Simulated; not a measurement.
Cu:
```
Cu
1.0
    2.45174     0.00000     0.00000
   -1.22587     2.12327     0.00000
    0.00000     0.00000    30.00000
Cu
2
Cartesian
  0.00000   1.41551  13.95937
  1.22587   0.70776  16.04063
```
The layer is periodic in x and y and isolated along z.

Relaxed with r²SCAN+D4.

Problem. Tabulate the total density of states from the unnamed program at the r²SCAN+D4 level (PAW).

Solution. States/eV per cell of 2 atoms, means over 0.25 eV bins, energy of the bin centre from the Fermi level.

```tsv
E (eV)	total
-7.90	0.22
-7.65	0.22
-7.40	0.23
-7.15	0.24
-6.90	0.25
-6.65	0.26
-6.40	0.28
-6.15	0.34
-5.90	0.58
-5.65	0.67
-5.40	0.81
-5.15	1.11
-4.90	1.80
-4.65	2.67
-4.40	3.40
-4.15	4.18
-3.90	3.71
-3.65	1.25
-3.40	7.17
-3.15	7.86
-2.90	6.66
-2.65	7.34
-2.40	6.20
-2.15	7.62
-1.90	8.22
-1.65	8.43
-1.40	2.09
-1.15	0.78
-0.90	0.73
-0.65	0.68
-0.40	0.65
-0.15	0.67
0.10	0.69
0.35	0.70
0.60	0.72
0.85	0.65
1.10	0.63
1.35	0.61
1.60	0.61
1.85	0.77
2.10	0.84
2.35	0.65
2.60	0.58
2.85	0.53
3.10	0.49
3.35	0.46
3.60	0.43
3.85	0.41
4.10	0.38
4.35	0.36
4.60	0.51
```

Space group P-3m1 (a close-packed bilayer: two triangular planes of Cu, with the atoms of one above hollows of the other). The layer was typed in or built on a layer type; whether it exists free-standing was not checked. Symmetry was held in the r²SCAN+D4 relaxation; whether a distortion lowers the energy is not shown. The run is not spin-polarised. The pairwise dispersion correction was not fitted to metals.

Potentials: the later of the program's two PAW sets.
